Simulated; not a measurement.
Computed with an electronic-structure code (plane waves, PAW, 420 eV cutoff): PBE+U (U_eff = 4 eV on X's open shell), scalar-relativistic, collinear spin, Γ-centred 8×8×2 mesh, 0.05 eV Gaussian smearing; PAW files: the program's generated set soft_2.

A crystal of composition XTe2, relaxed at this level of theory, gives this pattern between 10° and 80°.

Cu Kα1 powder pattern (kinematic, no thermal factors).
| 2θ (°) | relative intensity |
| --- | --- |
| 13.69 | 31 |
| 22.76 | 8 |
| 26.66 | 100 |
| 36.06 | 55 |
| 39.97 | 37 |
| 41.91 | 5 |
| 42.44 | 13 |
| 46.49 | 1 |
| 48.22 | 15 |
| 48.69 | 20 |
| 54.91 | 17 |
| 56.96 | 4 |
| 59.30 | 10 |
| 62.13 | 2 |
| 62.94 | 1 |
| 64.36 | 7 |
| 64.75 | 17 |
| 70.05 | 16 |
| 71.84 | 12 |
| 72.59 | 7 |
| 74.29 | 3 |
| 76.48 | 1 |
| 77.78 | 6 |
| 78.51 | 8 |

Task: Which lattice and cell does the pattern come from?

Result: Trigonal, space group P-3m1 (No. 164), a = 4.508 Å, b = 4.508 Å, c = 6.462 Å, α = 90.00°, β = 90.00°, γ = 120.00°. The line positions fix the lattice at most, not the space group, and lines under 1 % of the strongest aren't listed; this is the group of the computed cell.

The calculation on XTe2, where X is one element, gave:

| Quantity | Value |
| --- | --- |
| Band gap | zero (metallic) |
| Density of states at the Fermi level | 0.86 states/(eV·atom) |
| Magnetic state | antiferromagnetic |
| Site spin moments | X 6.89, -6.89; Te -0.19, 0.19 μB |
| Spin moment of the cell | 0.00 μB |
| Bader charges | X 1.50; Te -0.75 e |
| f electrons (orthogonalised atomic orbitals) | X 7.07 |

Sites: X on 1a, Te on 2d.

Task: Which element is X?
A. Cm
B. Ac
C. Pa
D. Ra

Result: A. X is Cm, so the compound is CmTe2.

The structure was built from a prototype; whether the compound forms in it isn't claimed.

Spin–orbit coupling, which matters for such heavy elements, is left out. The run wasn't fully tested for a lower electronic state. Site moments are of spin, integrated over atomic spheres. The structure is layered, and this functional has no dispersion term, so the layers' spacing is poorly fixed, often too long, and so is what hangs on it.

Timing: the run behind this (6 atoms in its input, 3 SCF iterations) took 3.9 min on 2 threads (processor not recorded). The program was a development build.
